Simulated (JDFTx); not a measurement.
* **surface**: CdAu(001), Cd outermost, slab composition Cd4Au2
* **bulk**: CdAu, Pmma, lattice of mp-1404 (not re-optimised)
* **slab**: 6 atoms in 6 planes, 1x1, 7.4 Å between the outermost planes
* **in-plane cell**: 3.035 × 4.777 Å, 14.50 Å²
* **cell height**: 23.2 Å
* **sampling**: 8×4×1 k mesh, Fermi smearing 0.01 Ha, no spin polarisation

Whether this polymorph is the ambient one wasn't checked.

Profiles through the double layer of this slab, charged, in CANDLE, water, 1 M NaCl; PBE, GBRV ultrasoft potentials, plane waves to 20/100 Ha, JDFTx (a modified build). z is the height above the outermost atoms, φ the plane-averaged electrostatic potential energy of an electron (zero in the bulk liquid), ρ_b the bound charge of solvent and ions, s the cavity shape function (0 in the solid, 1 in the liquid).

| z (Å) | n (e/Å³) | s | φ (eV) | ρ_b (10⁻³ e/Å³) |
|---|---|---|---|---|
| 0.95 | 0.0874 | 0.00 | -1.569 | -0.36 |
| 1.42 | 0.0253 | 0.01 | -0.668 | -1.68 |
| 1.88 | 0.0080 | 0.04 | -0.130 | -2.55 |
| 2.35 | 0.0025 | 0.18 | -0.023 | 0.28 |
| 2.81 | 0.0008 | 0.44 | -0.013 | 0.66 |
| 3.27 | 0.0002 | 0.71 | -0.010 | 0.24 |
| 3.74 | 0.0001 | 0.92 | -0.008 | 0.08 |
| 4.20 | 0.0000 | 0.99 | -0.007 | 0.02 |
| 4.67 | 0.0000 | 1.00 | -0.006 | 0.01 |
| 5.13 | 0.0000 | 1.00 | -0.005 | 0.00 |
| 5.59 | 0.0000 | 1.00 | -0.004 | 0.00 |
| 6.06 | 0.0000 | 1.00 | -0.004 | 0.00 |
| 6.52 | 0.0000 | 1.00 | -0.003 | 0.00 |
| 6.99 | 0.0000 | 1.00 | -0.003 | 0.00 |
| 7.45 | 0.0000 | 1.00 | -0.002 | 0.00 |

Problem. Is the electrode positively or negatively charged, and roughly by how much?

Solution. Positively: σ = 2.5 μC/cm² per face. The liquid's bound charge is of the opposite sign overall, and far from the surface φ decays with the screening length (3.0 Å).
